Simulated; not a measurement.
**Se: forces and stress**

Structure: Se in a generated model structure, space group P-1, 2 atoms, 54.74 Å³ an atom.

```
CELL_PARAMETERS angstrom
4.52542 0.07731 -0.03344
-2.19575 3.79050 -0.01168
-0.04553 -0.04464 6.32028
ATOMIC_POSITIONS crystal
Se 0.67734 0.01478 0.24161
Se 0.03434 0.70321 0.24457
```

Calculated by all-electron full-potential LAPW: PBE, scalar-relativistic, point nuclei, basis target 0.025 meV an atom. Sampling: 2×2×1 (shift 0.5, 0.5, 0.0) k-points, Fermi–Dirac smearing of 0.15 eV. No spin polarisation. This is a sparse mesh, and the values belong to it. Atoms are numbered as listed.

**Question.** What forces and stress does this run give?

**Answer.** 
Forces (eV/Å): Se1 (-0.929, 0.281, -0.089); Se2 (0.929, -0.281, 0.089).

Stress tensor (GPa, compression positive), pressure 1.80 GPa:
```
 5.44 -2.49 -0.01
-2.49 -1.20  0.00
-0.01  0.00  1.15
```

The PBE single point behind this (2 atoms in its input) took 14 s on one thread (processor not recorded). Command: `dft run in.yaml --backend cpu --pin off --plain --threads 1 --events-out e.ndjson --runs-dir o`. The host was shared, so the time is rough. The program was a development build.
